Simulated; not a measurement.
An elastic tensor (GPa, Voigt order, standard axes) from the unnamed program at the PBEsol level (PAW):

```
63.3  20.9  20.9   0.0   0.0   0.0
20.9  63.3  20.9   0.0   0.0   0.0
20.9  20.9  63.3   0.0   0.0   0.0
 0.0   0.0   0.0  25.5   0.0   0.0
 0.0   0.0   0.0   0.0  25.5   0.0
 0.0   0.0   0.0   0.0   0.0  25.5
```

Q: Pick the material that matches.
A) AlN, rock salt
B) LiCl, rock salt
C) SiC, rock salt
D) MgO, rock salt

A: B, LiCl, rock salt

Space group Fm-3m (rock salt). The PBEsol relaxation kept the symmetry of its start.

Potentials: the earlier of the program's two PAW sets. The files were generated under PBE; for other functionals the program regenerates the frozen cores, and for LDA and PBEsol the local potential too.
